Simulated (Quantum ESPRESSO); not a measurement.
```
BiSb
1.0
    4.16635     0.00000     0.00000
   -2.08317     3.60816     0.00000
    0.00000     0.00000    14.60000
Sb Bi
1 1
Direct
  0.33333   0.66667   0.05723
  0.00000   0.00000   0.94277
```

The layer was cut from Materials Project entry mp-1227290 and relaxed with PBEsol in a cell 14.6 Å high, with the Coulomb interaction truncated along z.

### Question
What does PBEsol (pw.x of Quantum ESPRESSO, ONCV potentials, with spin-orbit coupling) give for the electronic structure near the Fermi level?

### Answer
The PBEsol gap is 0.38 eV and nearly direct: the edges lie at Γ and 63 % of the way from Γ to M, the smallest direct gap within 0.02 eV of it. Another conduction extremum on the path lies within 0.02 eV, too close to call. 

This is a model layer cut from the bulk structure; whether it is stable on its own was not checked.
